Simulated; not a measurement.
An input and the part of its output that reports the observables at the nuclei.

The start is a measured structure from the Crystallography Open Database (COD).

```yaml
crystal:
  lattice:
    - [10.3826, 0.0, 0.0]
    - [0.0, 5.8079, 0.0]
    - [-0.0062114297, 0.0, 4.9428960972]
  atoms:
    - { symbol: Na, position: [0.5, 0.32499, 0.75] }
    - { symbol: Na, position: [0.5, 0.67501, 0.25] }
    - { symbol: V, position: [0.24177, 0.16285, 0.2362] }
    - { symbol: V, position: [0.75823, 0.16285, 0.2638] }
    - { symbol: V, position: [0.75823, 0.83715, 0.7638] }
    - { symbol: V, position: [0.24177, 0.83715, 0.7362] }
    - { symbol: Ag, position: [0.0, 0.68466, 0.25] }
    - { symbol: Ag, position: [0.0, 0.31534, 0.75] }
    - { symbol: O, position: [0.14463, 0.351, 0.3643] }
    - { symbol: O, position: [0.85537, 0.351, 0.1357] }
    - { symbol: O, position: [0.85537, 0.649, 0.6357] }
    - { symbol: O, position: [0.14463, 0.649, 0.8643] }
    - { symbol: O, position: [0.16397, 0.0989, 0.9355] }
    - { symbol: O, position: [0.83603, 0.0989, 0.5645] }
    - { symbol: O, position: [0.83603, 0.9011, 0.0645] }
    - { symbol: O, position: [0.16397, 0.9011, 0.4355] }
    - { symbol: F, position: [0.37042, 0.355, 0.1159] }
    - { symbol: F, position: [0.62958, 0.355, 0.3841] }
    - { symbol: F, position: [0.62958, 0.645, 0.8841] }
    - { symbol: F, position: [0.37042, 0.645, 0.6159] }
    - { symbol: F, position: [0.35695, 0.1043, 0.5415] }
    - { symbol: F, position: [0.64305, 0.1043, 0.9585] }
    - { symbol: F, position: [0.64305, 0.8957, 0.4585] }
    - { symbol: F, position: [0.35695, 0.8957, 0.0415] }
kpoints:
  mp_grid: { grid: [2, 4, 4] }
scf:
  occupations: { method: fermi_dirac, width: 0.02 }
hamiltonian:
  xc: pbe
  pseudopotentials: { kind: paw }
output:
  forces: true
  stress: true
  populations: true
  efg:
    quadrupole_moments_barn: { Na: 0.104, V: -0.052, O: -0.02558 }
    contact_densities: true
relax:
  f_tol: 0.02
  max_steps: 60
```

```sh
dft run input.yaml --threads 2 --pin off --max-ram 5120MiB --backend cpu --events-out ev --progress --plain --runs-dir out
```

The run relaxes the ions first, and the block belongs to the relaxed positions.

Of the output, the block on the nuclei alone is shown; the set-up, the SCF iterations, energies, forces and stress are cut. One atom of each set with nearly equal values is shown.

```
--- PAW observables at the nuclei: V_zz in 10²¹ V/m², potentials from the cell's mean, atoms counted from 1 ---
  atom   1  Na V_zz =    -0.591806   η = 0.3145   by run symmetry: allowed   C_q = -1.4882 MHz
            electrostatic potential = -979.902200 V   contact ρ = 5903.987758 e/Å³
  atom   3  V  V_zz =    +2.250379   η = 0.9651   by run symmetry: allowed   C_q = -2.8295 MHz
            electrostatic potential = -2685.671086 V   contact ρ = 66016.432585 e/Å³
  atom   7  Ag V_zz =    -3.030175   η = 0.9213   by run symmetry: allowed
            electrostatic potential = -7473.109004 V   contact ρ = 948340.028684 e/Å³
  atom   9  O  V_zz =    +2.032145   η = 0.9588   by run symmetry: allowed   C_q = -1.2569 MHz
            electrostatic potential = -620.485187 V   contact ρ = 2161.264730 e/Å³
  atom  13  O  V_zz =    -2.016256   η = 0.1679   by run symmetry: allowed   C_q = +1.2471 MHz
            electrostatic potential = -620.626124 V   contact ρ = 2158.891889 e/Å³
  atom  17  F  V_zz =    +8.988918   η = 0.1859   by run symmetry: allowed
            electrostatic potential = -737.561554 V   contact ρ = 3127.579589 e/Å³
  atom  21  F  V_zz =    +6.752832   η = 0.6228   by run symmetry: allowed
            electrostatic potential = -737.654789 V   contact ρ = 3127.485039 e/Å³
```

The relaxation (10 steps) took 3.3 min of wall time (6.5 min of CPU time) and 1.1 GiB at its peak, on 2 threads of Arm Neoverse V2 (aarch64; 28 cores open to the job, memory cap 5.0 GiB, no GPU), a shared host with a load of 0.8 a core.

Without spin–orbit coupling (the program notes it for Ag) the gradients can shift by some per cent, and by up to a factor of two, as the program warns.
